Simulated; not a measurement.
InN (zinc blende, F-43m) under volume change, HSE06 (plane waves, PAW), scaled uniformly.

```tsv
V (Å³/atom)	E − E(relaxed) (meV/atom)	P (GPa)	gap on the k-mesh (eV)
14.080	66.9	16.78	0.84
14.544	28.0	10.23	0.73
15.009	6.7	4.69	0.62
15.473	0.0	-0.01	0.51
15.937	6.0	-3.99	0.39
16.401	22.5	-7.36	0.28
16.865	48.0	-10.20	0.17
```

Task: What does a third-order Birch–Murnaghan fit give for V₀, B₀ and B′?

Result: V₀ = 15.47 Å³/atom, B₀ = 144 GPa, B′ = 4.5.

Task: How does the gap respond to pressure near equilibrium?

Result: dE_g/d ln V ≈ -3.7 eV, so dE_g/dP = −(dE_g/d ln V)/B₀ ≈ 26 meV/GPa (for the gap sampled on this mesh).

The HSE06 relaxation kept the symmetry of its start. Spin–orbit coupling is left out wherever it is not named.

Potentials: the later of the program's two PAW sets.
